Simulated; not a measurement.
Task: Each is relaxed and computed with r²SCAN (plane waves, PAW). Which is the only metal?
A. Nb2GaC, P6_3/mmc (Nb on 4f, Ga on 2d, C on 2a)
B. LaBr2, P6_3/mmc (La on 2b, Br on 4f)
C. GaN, P6_222 (Ga on 3d, N on 3c)
D. DyI3, P6_3/mmc (Dy on 2d, I on 6h)

Result: A, Nb2GaC, P6_3/mmc (Nb on 4f, Ga on 2d, C on 2a). Nb2GaC: metal; LaBr2: gap 0.86 eV (indirect); GaN: gap 1.89 eV (indirect); DyI3: gap 0.62 eV (indirect). Caveat: open 4f shells can settle in a state that is not the lowest. Spin orders computed, not proven ground states: LaBr2, P6_3/mmc (La on 2b, Br on 4f) ferromagnetic; DyI3, P6_3/mmc (Dy on 2d, I on 6h) ferromagnetic. Typed or built starts, not in the databases checked: GaN, P6_222 (Ga on 3d, N on 3c). Not the usual ambient phase: GaN, P6_222 (Ga on 3d, N on 3c). Standing as an ambient phase not checked: Nb2GaC, P6_3/mmc (Nb on 4f, Ga on 2d, C on 2a); LaBr2, P6_3/mmc (La on 2b, Br on 4f); DyI3, P6_3/mmc (Dy on 2d, I on 6h). Weakly bound layers, chains or molecules computed without a dispersion correction, so cells and soft constants are ill determined: LaBr2, P6_3/mmc (La on 2b, Br on 4f); DyI3, P6_3/mmc (Dy on 2d, I on 6h). All cells were relaxed under the symmetry of their starts (and spin orders); stability against distortions was not tested throughout. Rows with no word on spin ran without spin polarisation. No Hubbard U is applied. Spin–orbit coupling is left out wherever it is not named.

Potentials: the later of the program's two PAW sets.
